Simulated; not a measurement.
# FrI (zincblende structure)

Computed with an electronic-structure code (plane waves, PAW, 600 eV cutoff): PBE, scalar-relativistic, no spin polarisation, 8×8×8 k-mesh, Gaussian smearing of 0.05 eV. The datasets are the program's generated set soft_2.

```
CELL_PARAMETERS angstrom
0.00000 4.45182 4.45182
4.45182 0.00000 4.45182
4.45182 4.45182 0.00000
ATOMIC_POSITIONS crystal
Fr 0.00000 0.00000 0.00000
I 0.25000 0.25000 0.25000
```

The start was a prototype's sites filled with these elements, not a measured cell.

The cell above was scaled in volume, its shape and atoms being fixed by the lattice's symmetry. Energies are counted from the cell above.

Cell and atoms are those of this level's equilibrium.

```
V (Å³/atom)  ΔE (meV/atom)  P from the stress (GPa)
     83.377           4.98                     0.35
     84.700           2.56                     0.24
     86.465           0.62                     0.11
     88.230           0.00                     0.00
     89.994           0.55                    -0.10
     91.759           2.14                    -0.19
     94.406           6.23                    -0.30
     97.053          12.05                    -0.40
```

Problem. Do the energies and the pressures agree? Compare −ΔE/ΔV between neighbouring points (1 meV/Å³ = 0.1602 GPa) with the mean of their pressures.

Solution. 
```json
{"interval (Å³/atom)": "83.38 to 84.70", "−ΔE/ΔV (GPa)": "0.3", "mean P (GPa)": "0.3"}
{"interval (Å³/atom)": "84.70 to 86.46", "−ΔE/ΔV (GPa)": "0.2", "mean P (GPa)": "0.2"}
{"interval (Å³/atom)": "86.46 to 88.23", "−ΔE/ΔV (GPa)": "0.1", "mean P (GPa)": "0.1"}
{"interval (Å³/atom)": "88.23 to 89.99", "−ΔE/ΔV (GPa)": "-0.1", "mean P (GPa)": "0.0"}
{"interval (Å³/atom)": "89.99 to 91.76", "−ΔE/ΔV (GPa)": "-0.1", "mean P (GPa)": "-0.1"}
{"interval (Å³/atom)": "91.76 to 94.41", "−ΔE/ΔV (GPa)": "-0.2", "mean P (GPa)": "-0.2"}
{"interval (Å³/atom)": "94.41 to 97.05", "−ΔE/ΔV (GPa)": "-0.4", "mean P (GPa)": "-0.4"}
```
They differ by 0.00 GPa at most.

Problem. What do the two routes give for V0, B0 and B0′?

Solution. A third-order Birch–Murnaghan fit of the energies: V0 = 88.25 Å³/atom, B0 = 5.3 GPa, B0′ = 4.9. A polynomial of P in ln V, with B = −dP/d ln V at P = 0: V0 = 88.24 Å³/atom, B0 = 5.3 GPa, B0′ = 5.0.

B0·V0 = 5.3 GPa × 88.25 Å³ = 2.92 eV/atom sets the scale: near the minimum ΔE ≈ ½ B0 V0 x², with x = V/V0 − 1, and a pressure of 0.05 GPa squeezes the volume by about 1 %. At the ends of the curve: x = −5.5 % predicts 4.4 meV/atom and the run gives 5.0; x = +10.0 % predicts 14.6 meV/atom and the run gives 12.1. The curve is steeper than the parabola on the compressed side and flatter on the expanded side: the bulk modulus rises with pressure.

For elements this heavy, spin–orbit coupling would shift levels and gaps; it isn't included here.

Cost: 8 of the runs behind this (PBE single point; inputs of 2 atoms) needed 12 to 89 s of wall time each (median 17 s), on 2 threads (processor not recorded). The program was a development build.
